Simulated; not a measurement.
SiO2 (rutile), relaxed with HSE06 (plane waves, PAW): a = b = 4.180 Å, c = 2.661 Å, α = β = γ = 90.00°.

| Quantity | Value |
|---|---|
| gap (eV) | 7.77 |
| B₀ by P(V) fit (GPa) | 297 |

**Question.** The same phase is relaxed and computed with LDA in the same code. What are the cell and these values now?

**Answer.** a = 4.155 Å, b = 4.155 Å, c = 2.661 Å, α = 90.00°, β = 90.00°, γ = 90.00°.

- gap (eV): 5.82
- B₀ by P(V) fit (GPa): 303

Not the usual ambient phase: SiO2, rutile. All cells were relaxed under the symmetry of their starts (and spin orders); stability against distortions was not tested throughout.

Potentials: the earlier of the program's two PAW sets. The files were generated under PBE; for other functionals the program regenerates the frozen cores, and for LDA and PBEsol the local potential too.

The program is a plane-wave DFT code.
